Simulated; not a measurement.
An input:

Input:
```yaml
crystal:
  lattice:
    - [2.8196028408, 0.0, 0.0]
    - [-1.4098014204, 2.4418476887, 0.0]
    - [0.0, 0.0, 4.5940554287]
  atoms:
    - { symbol: Al, position: [0.6666666667, 0.3333333333, 0.75] }
    - { symbol: Al, position: [0.3333333333, 0.6666666667, 0.25] }
kpoints:
  mp_grid: { grid: [17, 17, 9] }
  band_path:
    path:
      - [[0.0, 0.0, 0.0], [0.5, 0.0, 0.0], [0.3333333333, 0.3333333333, 0.0], [0.0, 0.0, 0.0], [0.0, 0.0, 0.5], [0.5, 0.0, 0.5], [0.3333333333, 0.3333333333, 0.5], [0.0, 0.0, 0.5]]  # Γ-M-K-Γ-A-L-H-A
      - [[0.5, 0.0, 0.5], [0.5, 0.0, 0.0]]  # L-M
      - [[0.3333333333, 0.3333333333, 0.5], [0.3333333333, 0.3333333333, 0.0]]  # H-K
    npoints: 12
hamiltonian:
  xc: r2scan
  dispersion: d4
  pseudopotentials: { kind: paw }
scf:
  n_extra_bands: 8
  convergence: { dr2_threshold: 0.0000000001 }
  occupations: { method: gaussian, width: 0.1 }
checkpoint: { write: metal.run }
output:
  forces: true
  stress: true
  eigenvalues: true
  cutoff_correction: 700 eV
  dos:
    e_range: [-15.0, 12.0]
    de: 0.05
    nscf_kmesh: { grid: [25, 25, 14] }
    projected: { site_lists: { cell: [Al] } }
```

Task: How many symmetry operations and irreducible k-points will the run report?

Result: 24 operations, 165 of 2601 k-points.

Task: With a cutoff of 500 eV, how many plane waves at Γ?

Result: 785.

It took about 24 core-seconds (a rough figure) on shared server cores.

Space group P6_3/mmc (hcp (Mg type)). The workflow started from a Materials Project entry (that database holds measured and hypothetical structures alike); the Crystallography Open Database copy checked does not list it. It is not the phase usual at ambient conditions (space group No. 225). Symmetry was held in the r²SCAN+D4 relaxation; its stability against distortions is not shown here. The pairwise dispersion correction was not fitted to metals.

Potentials: the later of the program's two PAW sets.

The program is a plane-wave DFT code.
